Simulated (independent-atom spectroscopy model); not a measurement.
Calculated thin-foil intensities (RBEB ionisation, xraylib yields and rates) for an ideal detector. Only a fixed set of main lines is modelled (Kα, Kβ; from Sc Lℓ, Lη, Lα, Lβ1-4,6,15, Lγ1-3; from Gd Mα and Mβ, which are rough), and Siegbahn partners within 80 eV are merged at their weighted mean. Lines under 0.5 % are left out. Conditions: 80 keV beam, spectrum up to 20 keV.

Question: Every element of the compound shows at least one peak. Which elements are present, and in what ratio?

```
energy (keV)  relative intensity
       0.615                 3.1
       0.628                0.83
       0.705                29.1
       0.718                 8.3
       0.792                 1.6
       2.010               100.0
       2.136                 4.4
       4.838                 7.9
       5.263                 3.5
       5.276                0.52
       5.363                0.80
       5.613                 1.3
       6.054                0.57
       6.400                33.3
       7.058                 4.5
```

In this model the signal per atom, relative to the largest, is 0.999 for the peak at 6.400, 1.00 for the peak at 2.010, 0.950 for the peak at 4.838.

Answer: CeFe₄P₁₂. Assignments: 0.615 Fe Lℓ, 0.628 Fe Lη, 0.705 Fe Lα1,2, 0.718 Fe Lβ1, 0.792 Fe Lβ3,4, 2.010 P Kα1,2, 2.136 P Kβ1,3, 4.838 Ce Lα1,2, 5.263 Ce Lβ1, 5.276 Ce Lβ4, 5.363 Ce Lβ3, 5.613 Ce Lβ2,15, 6.054 Ce Lγ1, 6.400 Fe Kα1,2, 7.058 Fe Kβ1,3. Intensity over signal per atom gives Fe 33.3/0.999 ≈ 33, P 100.0/1.00 ≈ 100, Ce 7.9/0.950 ≈ 8.3, in the ratio 4 : 12 : 1.
